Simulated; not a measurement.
Si:
```yaml
crystal:
  lattice:
    - [5.71879, 0.00000, 0.00000]
    - [0.00000, 7.08869, 0.00000]
    - [0.00000, 0.00000, 28.00000]
  atoms:
    - { symbol: Si, position: [0.50000, 0.35136, 0.51594] }
    - { symbol: Si, position: [0.50000, 0.64864, 0.48406] }
    - { symbol: Si, position: [0.80182, 0.16013, 0.49733] }
    - { symbol: Si, position: [0.80182, 0.83987, 0.50267] }
    - { symbol: Si, position: [0.19818, 0.16013, 0.49733] }
    - { symbol: Si, position: [0.19818, 0.83987, 0.50267] }
```
The layer is periodic in x and y and isolated along z.

Relaxed with r²SCAN+D4.

Question: Tabulate the total density of states from the unnamed program at the r²SCAN+D4 level (PAW).

Answer: States/eV per cell of 6 atoms, means over 0.25 eV bins, energy of the bin centre from the Fermi level.

| E (eV) | total |
|---|---|
| -7.90 | 1.59 |
| -7.65 | 2.48 |
| -7.40 | 2.42 |
| -7.15 | 1.33 |
| -6.90 | 0.85 |
| -6.65 | 1.93 |
| -6.40 | 1.41 |
| -6.15 | 1.02 |
| -5.90 | 0.79 |
| -5.65 | 1.08 |
| -5.40 | 1.00 |
| -5.15 | 1.05 |
| -4.90 | 1.22 |
| -4.65 | 2.69 |
| -4.40 | 2.76 |
| -4.15 | 1.40 |
| -3.90 | 1.63 |
| -3.65 | 2.42 |
| -3.40 | 3.21 |
| -3.15 | 4.88 |
| -2.90 | 5.10 |
| -2.65 | 4.04 |
| -2.40 | 5.66 |
| -2.15 | 4.74 |
| -1.90 | 2.52 |
| -1.65 | 3.15 |
| -1.40 | 1.52 |
| -1.15 | 1.54 |
| -0.90 | 2.36 |
| -0.65 | 1.35 |
| -0.40 | 0.68 |
| -0.15 | 0.95 |
| 0.10 | 1.90 |
| 0.35 | 2.69 |
| 0.60 | 3.06 |
| 0.85 | 1.63 |
| 1.10 | 1.31 |
| 1.35 | 4.65 |
| 1.60 | 3.64 |
| 1.85 | 3.83 |
| 2.10 | 3.78 |
| 2.35 | 4.06 |
| 2.60 | 4.40 |
| 2.85 | 4.11 |
| 3.10 | 3.16 |
| 3.35 | 4.83 |
| 3.60 | 2.37 |
| 3.85 | 3.21 |
| 4.10 | 4.05 |
| 4.35 | 6.22 |

Space group P2/m. The layer was typed in or built on a layer type; whether it exists free-standing was not checked. The cell was relaxed with r²SCAN+D4 under the symmetry of its start; whether a distortion lowers the energy is not shown.

Potentials: the later of the program's two PAW sets.
